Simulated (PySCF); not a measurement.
# Data sheet of CH5Cl2InO (SMILES CO.[Cl][InH][Cl])

**Molecular properties.** Dipole moment: 3.90 D (M06-2X/def2-TZVP, PySCF) [1]. Dipole moment: 3.72 D (PBE/def2-TZVP, PySCF) [1]. Highest occupied level: -9.76 eV (M06-2X/def2-TZVP, PySCF) [1]. Highest occupied level: -7.08 eV (PBE/def2-TZVP, PySCF) [1]. Mean static polarisability: 75.7 bohr³ (M06-2X/def2-TZVP, PySCF) [1]. Mean static polarisability: 81.1 bohr³ (PBE/def2-TZVP, PySCF) [1]. Orbital gap: 9.44 eV (M06-2X/def2-TZVP, PySCF) [1]. Orbital gap: 5.05 eV (PBE/def2-TZVP, PySCF) [1].

[1] gas phase, geometry PBE0-D3(BJ)/def2-SVP.

Levels differ between rows, so values are not all on one footing.
